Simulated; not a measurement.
# HgO, first-principles data

HgO:
```
HgO
1.0
    3.52173     0.00000     0.00000
   -1.76086     3.04990     0.00000
    0.00000     0.00000     8.61490
Hg O
3 3
Direct
  0.75377   0.75377   0.00000
  0.24623   0.00000   0.66667
  0.00000   0.24623   0.33333
  0.46540   0.46540   0.50000
  0.53460   0.00000   0.16667
  0.00000   0.53460   0.83333
```

Space group P3_221 (No. 154); conventional cell a = 3.5217 Å, b = 3.5217 Å, c = 8.6149 Å, α = 90.00°, β = 90.00°, γ = 120.00°.

Method: the unnamed program at the LDA level (PAW). The cell and atoms are relaxed at this level. Other levels are named where they apply.

**Cell and energy**

```
Property                                                       Value
-----------------------------------------------------  -------------
Volume per atom                                             15.42 Å³
Density                                                  11.66 g/cm³
Formation energy from the elements (no fitted shifts)  -0.36 eV/atom
```

**Electronic structure**

```
Quantity                                                                                                                       Result
----------------------------------------  -------------------------------------------------------------------------------------------
Band gap                                                                                                           1.33 eV (indirect)
Valence-band maximum                      off the standard path, at k = (0.000, 0.208, -0.391) in fractions of the reciprocal vectors
Conduction-band minimum                                                on the K–Γ line, 87 % of the way from K (6 equivalent valleys)
Smallest direct gap on the standard path                                                                                      1.50 eV
HSE06 gap on the LDA cell                                                                                                     2.50 eV
Gap with spin–orbit coupling                                                                                                  1.29 eV
```

**Mechanics**

```
Quantity                              Result
----------------------------------  --------
Bulk modulus (Birch–Murnaghan fit)  48.6 GPa
Pressure derivative B′                   8.1
```

**Dielectric response**

```
Item                                                          Value
----------------------------------------  -------------------------
Electronic dielectric constant ε∞ (DFPT)  6.01 (xx = yy), 7.21 (zz)
Born charges (a third of the trace)             Hg +1.98, O -1.98 e
```

**Charges**

```
Quantity                     Value
-------------  -------------------
Bader charges  Hg +0.90, O -0.90 e
```

The workflow started from a Materials Project entry (that database holds measured and hypothetical structures alike); the Crystallography Open Database copy checked does not list it. COD files the formula under space group No. 44, 62. Whether it is the stable phase at ambient conditions was not checked. The cell was relaxed with LDA under the symmetry of its start; its stability against distortions is not shown here. A crystal of weakly bound chains computed without a dispersion correction: the cell and the soft elastic constants depend strongly on that. The references are the lowest solids computed at this level, not always the standard phases (solids in place of the gases). Spin–orbit coupling is left out wherever it is not named.

Potentials: the later of the program's two PAW sets.
